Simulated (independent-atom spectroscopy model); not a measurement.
Simulated ion backscattering from a thin film (Rutherford cross sections with L'Ecuyer screening, mean atomic weights, no energy loss or resonances); ideal resolution, and atoms about as light as the ion give no peak. Conditions: 2 MeV ⁴He ions, scattering angle 170°.

Q: Which composition gives this spectrum?

| energy (keV) | relative intensity |
| --- | --- |
| 1568 | 25.9 |
| 1607 | 35.4 |
| 1814 | 100.0 |

In this model the signal per atom, relative to the largest, is 0.207 for the peak at 1568, 0.236 for the peak at 1607, 1.00 for the peak at 1814.

A. Dy₂Zn₅Ge₆
B. Dy₂Zn₅Ge₄
C. Dy₂Zn₅Ge₇
D. Dy₄Zn₅Ge₆

A: D. Assignments: 1568 Zn, 1607 Ge, 1814 Dy. Intensity over signal per atom gives Zn 25.9/0.207 ≈ 120, Ge 35.4/0.236 ≈ 150, Dy 100.0/1.00 ≈ 100, in the ratio 5 : 6 : 4.
